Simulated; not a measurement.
A run. Input:

Input:
```yaml
crystal:
  lattice:
    - [3.5459981935, 0.0, 0.0]
    - [-1.7729990967, 3.0709245173, 0.0]
    - [0.0, 0.0, 17.5129313813]
  atoms:
    - { symbol: Te, position: [0.3333333333, 0.6666666667, 0.8976900178] }
    - { symbol: Te, position: [0.3333333333, 0.6666666667, 0.1023099822] }
    - { symbol: Mo, position: [0.0, 0.0, 0.0] }
kpoints:
  mp_grid: { grid: [9, 9, 2] }
hamiltonian:
  xc: r2scan
  dispersion: d4
  pseudopotentials: { kind: paw }
scf:
  occupations: { method: gaussian, width: 0.01 }
relax:
  f_tol: 0.01
  max_steps: 60
  cell: { stress_tol: 0.004 }
output: { eigenvalues: true }
```

Output (shortened):

```
Pseudopotential: Te, paw, valence charge 16
Pseudopotential: Mo, paw, valence charge 14
Functional definition: r2SCAN
Crystal: 3 atoms, lattice volume = 190.707 Å³
Basis set: ecut = 500 eV, 4911 PW (Γ), exchange–correlation on 108×108×512 points (64 copies of the dense FFT grid, shifted against one another)
Bands: 28, of which v1, the nominal top of the filled ones, is band 23 counted from 1 (22 counted from 0)
Symmetry: 12 space group operations
Space group: P-6m2 (ITA 187), of the structure as read, at distance tolerance 5.8e-5 Å
k-points: 24 of 162 (time reversal used)
SCF 1 converged in 7 iterations: F = -18958.471129 eV  dr2 = 5.34e-8
relax step   1: F+E_penalty+E_count = -18958.47112897 eV  Δ(F+E_penalty+E_count) = +0.000e0 eV  max|allowed force component| = 8.388e-3 eV/Å  Δτ_max = 0.0000 Å  P = +0.002 GPa  Ω = 190.707 Å³  (7 SCF iters, dr2 threshold 1.00e-7 eV, accepted)
Crystal: 3 atoms, lattice volume = 190.453 Å³
SCF 2 converged in 8 iterations: F = -18958.471096 eV  dr2 = 9.29e-11
relax step   2: F+E_penalty+E_count = -18958.47109624 eV  Δ(F+E_penalty+E_count) = +3.272e-5 eV  max|allowed force component| = 2.847e-2 eV/Å  Δτ_max = 0.0037 Å  P = -0.039 GPa  Ω = 190.453 Å³  energy of the carried Pulay correction = +2.025e-5 eV  (8 SCF …
Crystal: 3 atoms, lattice volume = 190.571 Å³
SCF 3 converged in 10 iterations: F = -18958.471151 eV  dr2 = 3.24e-14
relax step   3: F+E_penalty+E_count = -18958.47115120 eV  Δ(F+E_penalty+E_count) = -2.223e-5 eV  max|allowed force component| = 8.248e-4 eV/Å  Δτ_max = 0.0014 Å  P = -0.005 GPa  Ω = 190.571 Å³  energy of the carried Pulay correction = +1.081e-5 eV  (10 SCF iters, accepted)
Crystal: 3 atoms, lattice volume = 190.064 Å³
Basis set: ecut = 500 eV, 4887 PW (Γ), exchange–correlation on 108×108×512 points (64 copies of the dense FFT grid, shifted against one another)
SCF 4 converged in 8 iterations: F = -18958.471215 eV  dr2 = 1.16e-10
relax step   4: F+E_penalty+E_count = -18958.47121457 eV  Δ(F+E_penalty+E_count) = -6.337e-5 eV  max|allowed force component| = 2.081e-3 eV/Å  Δτ_max = 0.0044 Å  P = +0.004 GPa  Ω = 190.064 Å³  energy of the carried Pulay correction = +5.080e-5 eV  (8 SCF …
Crystal: 3 atoms, lattice volume = 183.082 Å³
Basis set: ecut = 500 eV, 4681 PW (Γ), exchange–correlation on 108×108×512 points (64 copies of the dense FFT grid, shifted against one another)
SCF 5 converged in 10 iterations: F = -18958.471836 eV  dr2 = 3.46e-11
relax step   5: F+E_penalty+E_count = -18958.47183595 eV  Δ(F+E_penalty+E_count) = -6.214e-4 eV  max|allowed force component| = 5.567e-2 eV/Å  Δτ_max = 0.0631 Å  P = +0.131 GPa  Ω = 183.082 Å³  energy of the carried Pulay correction = +6.129e-4 eV  (10 SCF …
Crystal: 3 atoms, lattice volume = 186.011 Å³
Basis set: ecut = 500 eV, 4755 PW (Γ), exchange–correlation on 108×108×512 points (64 copies of the dense FFT grid, shifted against one another)
SCF 6 converged in 7 iterations: F = -18958.471709 eV  dr2 = 4.02e-8
relax step   6: F+E_penalty+E_count = -18958.47170870 eV  Δ(F+E_penalty+E_count) = +1.273e-4 eV  max|allowed force component| = 1.036e-2 eV/Å  Δτ_max = 0.0252 Å  P = +0.034 GPa  Ω = 186.011 Å³  energy of the carried Pulay correction = +3.745e-4 eV  (7 SCF …
Crystal: 3 atoms, lattice volume = 184.431 Å³
Basis set: ecut = 500 eV, 4741 PW (Γ), exchange–correlation on 108×108×512 points (64 copies of the dense FFT grid, shifted against one another)
SCF 7 converged in 8 iterations: F = -18958.471910 eV  dr2 = 2.69e-9
relax step   7: F+E_penalty+E_count = -18958.47190978 eV  Δ(F+E_penalty+E_count) = -2.011e-4 eV  max|allowed force component| = 1.247e-2 eV/Å  Δτ_max = 0.0157 Å  P = +0.035 GPa  Ω = 184.431 Å³  energy of the carried Pulay correction = +5.026e-4 eV  (8 SCF …
Crystal: 3 atoms, lattice volume = 175.217 Å³
Basis set: ecut = 500 eV, 4475 PW (Γ), exchange–correlation on 108×108×512 points (64 copies of the dense FFT grid, shifted against one another)
SCF 8 converged in 9 iterations: F = -18958.472659 eV  dr2 = 1.85e-9
relax step   8: F+E_penalty+E_count = -18958.47265912 eV  Δ(F+E_penalty+E_count) = -7.493e-4 eV  max|allowed force component| = 8.356e-2 eV/Å  Δτ_max = 0.0928 Å  P = +0.156 GPa  Ω = 175.217 Å³  energy of the carried Pulay correction = +1.272e-3 eV  (9 SCF …
Crystal: 3 atoms, lattice volume = 180.509 Å³
Basis set: ecut = 500 eV, 4621 PW (Γ), exchange–correlation on 108×108×512 points (64 copies of the dense FFT grid, shifted against one another)
the search or the solves at the SCF's close seem to have found levels that the self-consistency loop had missed (the run counts 1) …
[...]
Basis set: ecut = 500 eV, 2943 PW (Γ), exchange–correlation on 108×108×512 points (64 copies of the dense FFT grid, shifted against one another)
SCF 26 converged in 15 iterations: F = -18958.487235 eV  dr2 = 1.12e-13
relax step  26: F+E_penalty+E_count = -18958.48723539 eV  Δ(F+E_penalty+E_count) = +2.731e-3 eV  max|allowed force component| = 8.822e-2 eV/Å  Δτ_max = 0.0756 Å  P = +0.902 GPa  Ω = 116.615 Å³  energy of the carried Pulay correction = +7.266e-3 eV  (15 SCF …
Crystal: 3 atoms, lattice volume = 114.473 Å³
Basis set: ecut = 500 eV, 2967 PW (Γ), exchange–correlation on 108×108×512 points (64 copies of the dense FFT grid, shifted against one another)
SCF 27 converged in 14 iterations: F = -18958.501650 eV  dr2 = 9.30e-15
relax step  27: F+E_penalty+E_count = -18958.50165035 eV  Δ(F+E_penalty+E_count) = -1.168e-2 eV  max|allowed force component| = 6.486e-2 eV/Å  Δτ_max = 0.0453 Å  P = -0.458 GPa  Ω = 114.473 Å³  energy of the carried Pulay correction = +7.526e-3 eV  (14 SCF iters, accepted)
Crystal: 3 atoms, lattice volume = 110.044 Å³
Basis set: ecut = 500 eV, 2809 PW (Γ), exchange–correlation on 108×108×512 points (64 copies of the dense FFT grid, shifted against one another)
SCF 28 converged in 8 iterations: F = -18958.509555 eV  dr2 = 1.02e-7
relax step  28: F+E_penalty+E_count = -18958.50955494 eV  Δ(F+E_penalty+E_count) = -7.905e-3 eV  max|allowed force component| = 3.990e-2 eV/Å  Δτ_max = 0.0973 Å  P = +0.010 GPa  Ω = 110.044 Å³  energy of the carried Pulay correction = +8.082e-3 eV  (8 SCF …
Crystal: 3 atoms, lattice volume = 104.601 Å³
Basis set: ecut = 500 eV, 2663 PW (Γ), exchange–correlation on 108×108×512 points (64 copies of the dense FFT grid, shifted against one another)
SCF 29 converged in 9 iterations: F = -18958.521772 eV  dr2 = 3.64e-8
relax step  29: F+E_penalty+E_count = -18958.52177195 eV  Δ(F+E_penalty+E_count) = -1.222e-2 eV  max|allowed force component| = 1.615e-1 eV/Å  Δτ_max = 0.1478 Å  P = +0.319 GPa  Ω = 104.601 Å³  energy of the carried Pulay correction = +8.786e-3 eV  (9 SCF …
Crystal: 3 atoms, lattice volume = 97.940 Å³
Basis set: ecut = 500 eV, 2517 PW (Γ), exchange–correlation on 108×108×512 points (64 copies of the dense FFT grid, shifted against one another)
SCF 30 converged in 8 iterations: F = -18958.538887 eV  dr2 = 1.82e-7
relax step  30: F+E_penalty+E_count = -18958.53888721 eV  Δ(F+E_penalty+E_count) = -1.712e-2 eV  max|allowed force component| = 3.711e-1 eV/Å  Δτ_max = 0.1954 Å  P = +0.943 GPa  Ω = 97.940 Å³  energy of the carried Pulay correction = +9.682e-3 eV  (8 SCF …
Crystal: 3 atoms, lattice volume = 93.126 Å³
Basis set: ecut = 500 eV, 2359 PW (Γ), exchange–correlation on 108×108×512 points (64 copies of the dense FFT grid, shifted against one another)
SCF 31 converged in 8 iterations: F = -18958.566378 eV  dr2 = 5.63e-8
relax step  31: F+E_penalty+E_count = -18958.56637809 eV  Δ(F+E_penalty+E_count) = -2.749e-2 eV  max|allowed force component| = 2.676e-1 eV/Å  Δτ_max = 0.1944 Å  P = +0.555 GPa  Ω = 93.126 Å³  energy of the carried Pulay correction = +1.035e-2 eV  (8 SCF …
Crystal: 3 atoms, lattice volume = 88.730 Å³
Basis set: ecut = 500 eV, 2273 PW (Γ), exchange–correlation on 108×108×512 points (64 copies of the dense FFT grid, shifted against one another)
SCF 32 converged in 8 iterations: F = -18958.589102 eV  dr2 = 2.52e-8
relax step  32: F+E_penalty+E_count = -18958.58910233 eV  Δ(F+E_penalty+E_count) = -2.272e-2 eV  max|allowed force component| = 1.678e-1 eV/Å  Δτ_max = 0.1930 Å  P = +0.310 GPa  Ω = 88.730 Å³  energy of the carried Pulay correction = +1.099e-2 eV  (8 SCF …
Crystal: 3 atoms, lattice volume = 84.819 Å³
Basis set: ecut = 500 eV, 2177 PW (Γ), exchange–correlation on 108×108×512 points (64 copies of the dense FFT grid, shifted against one another)
SCF 33 converged in 8 iterations: F = -18958.595327 eV  dr2 = 4.54e-8
relax step  33: F+E_penalty+E_count = -18958.59532749 eV  Δ(F+E_penalty+E_count) = -6.225e-3 eV  max|allowed force component| = 5.282e-2 eV/Å  Δτ_max = 0.1915 Å  P = +0.088 GPa  Ω = 84.819 Å³  energy of the carried Pulay correction = +1.156e-2 eV  (8 SCF …
Crystal: 3 atoms, lattice volume = 92.378 Å³
Basis set: ecut = 500 eV, 2323 PW (Γ), exchange–correlation on 108×108×512 points (64 copies of the dense FFT grid, shifted against one another)
SCF 34 converged in 9 iterations: F = -18958.446510 eV  dr2 = 1.60e-8
relax step  34: F+E_penalty+E_count = -18958.44650960 eV  Δ(F+E_penalty+E_count) = +1.488e-1 eV  max|allowed force component| = 1.156e0 eV/Å  Δτ_max = 0.1841 Å  P = -3.711 GPa  Ω = 92.378 Å³  energy of the carried Pulay correction = +1.046e-2 eV  (9 SCF …
Crystal: 3 atoms, lattice volume = 85.946 Å³
Basis set: ecut = 500 eV, 2237 PW (Γ), exchange–correlation on 108×108×512 points (64 copies of the dense FFT grid, shifted against one another)
SCF 35 converged in 14 iterations: F = -18958.596456 eV  dr2 = 1.20e-13
relax step  35: F+E_penalty+E_count = -18958.59645574 eV  Δ(F+E_penalty+E_count) = -1.128e-3 eV  max|allowed force component| = 8.317e-3 eV/Å  Δτ_max = 0.0491 Å  P = -0.028 GPa  Ω = 85.946 Å³  energy of the carried Pulay correction = +1.140e-2 eV  (14 SCF iters, accepted)
Crystal: 3 atoms, lattice volume = 85.979 Å³
SCF 36 converged in 6 iterations: F = -18958.596458 eV  dr2 = 1.63e-9
relax step  36: F+E_penalty+E_count = -18958.59645847 eV  Δ(F+E_penalty+E_count) = -2.729e-6 eV  max|allowed force component| = 1.093e-4 eV/Å  Δτ_max = 0.0031 Å  P = +0.004 GPa  Ω = 85.979 Å³  energy of the carried Pulay correction = +1.139e-2 eV  (6 SCF …
Crystal: 3 atoms, lattice volume = 85.993 Å³
SCF 37 converged in 6 iterations: F = -18958.596457 eV  dr2 = 4.89e-11
relax step  37: F+E_penalty+E_count = -18958.59645660 eV  Δ(F+E_penalty+E_count) = +1.872e-6 eV  max|allowed force component| = 9.705e-5 eV/Å  Δτ_max = 0.0004 Å  P = -0.001 GPa  Ω = 85.993 Å³  energy of the carried Pulay correction = +1.139e-2 eV  (6 SCF …
Crystal: 3 atoms, lattice volume = 85.993 Å³
Basis set: ecut = 500 eV, 2237 PW (Γ), exchange–correlation on 108×108×240 points (64 copies of the dense FFT grid, shifted against one another)
SCF 38 converged in 10 iterations: F = -18958.593077 eV  dr2 = 2.42e-14
relax step  38: F+E_penalty+E_count = -18958.59307743 eV  Δ(F+E_penalty+E_count) = +3.379e-3 eV  max|allowed force component| = 8.607e-5 eV/Å  Δτ_max = 0.0000 Å  P = -0.010 GPa  Ω = 85.993 Å³  stress off target by 2.11e-2 GPa  SCF on the basis re-selected at …
Crystal: 3 atoms, lattice volume = 85.917 Å³
SCF 39 converged in 7 iterations: F = -18958.593095 eV  dr2 = 7.26e-10
relax step  39: F+E_penalty+E_count = -18958.59309461 eV  Δ(F+E_penalty+E_count) = -1.718e-5 eV  max|allowed force component| = 1.387e-3 eV/Å  Δτ_max = 0.0033 Å  P = +0.003 GPa  Ω = 85.917 Å³  energy of the carried Pulay correction = +1.334e-5 eV  (7 SCF …
Crystal: 3 atoms, lattice volume = 85.923 Å³
SCF 40 converged in 6 iterations: F = -18958.593094 eV  dr2 = 1.01e-10
relax step  40: F+E_penalty+E_count = -18958.59309404 eV  Δ(F+E_penalty+E_count) = +5.748e-7 eV  max|allowed force component| = 5.556e-5 eV/Å  Δτ_max = 0.0003 Å  P =  0.000 GPa  Ω = 85.923 Å³  energy of the carried Pulay correction = +1.229e-5 eV  (6 SCF …
Crystal: 3 atoms, lattice volume = 85.923 Å³
SCF 41 converged in 7 iterations: F = -18958.593082 eV  dr2 = 1.44e-13
relax step  41: F+E_penalty+E_count = -18958.59308200 eV  Δ(F+E_penalty+E_count) = +1.203e-5 eV  max|allowed force component| = 5.959e-5 eV/Å  Δτ_max = 0.0000 Å  P =  0.000 GPa  Ω = 85.923 Å³  stress off target by 2.11e-4 GPa  SCF on the basis re-selected at …
SCF converged after 7 iterations
Stability not checked: this state was not tested for a lower state beside it, because too few of the mixer's solves of this state at the end of the SCF gave a …
Free energy (F): -18958.593082 eV
Harris-Foulkes:  -18958.593082 eV  (|F-HF|=3.64e-12)
Internal energy: -18958.593082 eV  (E = F + TS)
E sigma→0 (E₀):  -18958.593082 eV
Fermi energy:    10.602449 eV
--- Per-component energies (eV) ---
  E_band       = -709.996513
  E_kinetic    = 802.479379
  E_local      = -5050.912523  (includes V_loc(G=0)·N_el)
  E_nonlocal   = -476.791338
  E_hartree    = 2696.671171
  E_xc         = -409.096961
  E_vxc        = -479.818987  (∫ρ·V_xc dr)
  E_paw        = -12591.188688  (= ΣΔE_a)
  E_vpaw       = -928.909889  (= ΣTr[D̂ρ^β])
  E_aug_tail   = -0.000070  (compensation charges beyond the density's cutoff)
  E_vtau       = 30.614548  (kinetic-family band-sum trace: ∫τ·v_τ [+ j·A + Jᵃ·Aᵃ] dr)
  E_ewald      = -3929.607035
  E_disp       = -0.495524  (pairwise vdW)
  E_core_change = 0.348507  (= ΣΔE_core)
  E_smearing   =  0.000000  (= −TS)
  E_closure    =  0.000000  (closes the sum)
  Σ components = -18958.593082   (vs F -18958.593082, Δ=0.00e0)
--- Forces (eV/Å), atoms counted from 1 ---
  atom   1  Te     0.00000000     0.00000000     0.00005959
  atom   2  Te     0.00000000     0.00000000    -0.00005959
  atom   3  Mo     0.00000000     0.00000000     0.00000000
  max |Σ_I F_I| component: 9.25e-18 eV/Å
--- Stress (GPa, compression-positive) ---
       -0.000211       0.000000       0.000000
        0.000000      -0.000211       0.000000
        0.000000       0.000000      -0.000097
  P = ⅓ Tr σ = -0.0002 GPa (-0.002 kbar)
--- Band table (eV; the first three rows and the last of 24) ---
  k-point 0: bands = ["-52.6400", "-27.4221", "-27.4221", "-27.4036", "-27.4036", "-27.3452", "-27.3452", "-27.3310", "-27.3310", "-27.3160", "-27.3047", "-26.0551", "-25.9174", "-25.9174", "-3.1895", "-2.0637", "4.5395", "8.2046", "8.2046", "8.8286", …
  k-point 1: bands = ["-52.6400", "-27.4221", "-27.4221", "-27.4036", "-27.4036", "-27.3451", "-27.3451", "-27.3311", "-27.3311", "-27.3153", "-27.3054", "-26.0551", "-25.9174", "-25.9174", "-3.1275", "-2.1700", "4.9938", "7.5876", "8.2099", "8.2099", …
  k-point 2: bands = ["-52.6389", "-27.4202", "-27.4192", "-27.4067", "-27.4011", "-27.3465", "-27.3459", "-27.3353", "-27.3312", "-27.3149", "-27.3033", "-26.0447", "-25.9347", "-25.9202", "-3.0119", "-1.9429", "4.7281", "7.8221", "8.1582", "8.3465", …
  k-point 23: bands = ["-52.6293", "-27.4339", "-27.4033", "-27.3913", "-27.3905", "-27.3694", "-27.3523", "-27.3371", "-27.3370", "-27.3099", "-27.2921", "-26.0423", "-25.9856", "-25.9582", "-0.7212", "-0.5309", "5.2452", "5.4242", "6.0607", "6.8264", …
--- Relaxed structure (39 steps of the walk, 32 accepted, 2 SCFs on fresh bases) ---
  F+E_penalty+E_count = -18958.59308200 eV   max|allowed force component| = 5.959e-5 eV/Å   (the final SCF, on the basis selected at the relaxed cell)
  cell:  # Å, volume = 85.9230 Å³
    - [3.5418920935999516, -2.883409278212883e-11, 0.0]
    - [-1.7709460467750047, 3.067368530535226, 0.0]
    - [0.0, 0.0, 7.9087529589186145]
  atoms:
    - { symbol: Te, position: [0.33333333333333326, 0.6666666666666666, 0.7731167430212978] }
    - { symbol: Te, position: [0.33333333333333326, 0.6666666666666666, 0.22688325697870218] }
    - { symbol: Mo, position: [0.0, -2.878355989888597e-17, -1.3619905928570198e-19] }
```

Cost: around 21 core-minutes (rough) on shared cores.

The first step of the workflow began from a Materials Project structure, measured or hypothetical; the Crystallography Open Database copy checked does not list it. It is a single MoTe₂ layer with vacuum between its periodic images. As the cell was free to relax along c too, the vacuum closed (c fell from 17.51 to 7.91 Å), and the result is a bulk crystal with each layer directly above the next, not an isolated monolayer. The k-mesh kept its two points along c. This stacking is not the phase usual at ambient conditions (space group No. 194). The r²SCAN+D4 relaxation kept the symmetry of its start; whether a distortion lowers the energy is not shown. No spin polarisation was allowed. Spin–orbit coupling is left out wherever it is not named.

Potentials: the later of the program's two PAW sets.

The program is a plane-wave DFT code.
